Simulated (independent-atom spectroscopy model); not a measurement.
SrEuHfNbO₆: ion backscattering

Material: SrEuHfNbO₆, density 7.197 g/cm³ (from a DFT-relaxed cell). Simulated ion backscattering from a thin film (Rutherford cross sections with L'Ecuyer screening, mean atomic weights, no energy loss or resonances); ideal resolution, and atoms about as light as the ion give no peak.

Conditions: 2 MeV ⁴He ions, scattering angle 160°.

```tsv
energy (keV)	assignment	relative intensity	kinematic factor	cross section (b/sr)
742	O	6.7	0.3708	0.0780
1675	Sr	28.0	0.8375	1.97
1692	Nb	32.6	0.8460	2.29
1806	Eu	76.7	0.9028	5.39
1833	Hf	100.0	0.9167	7.03
```
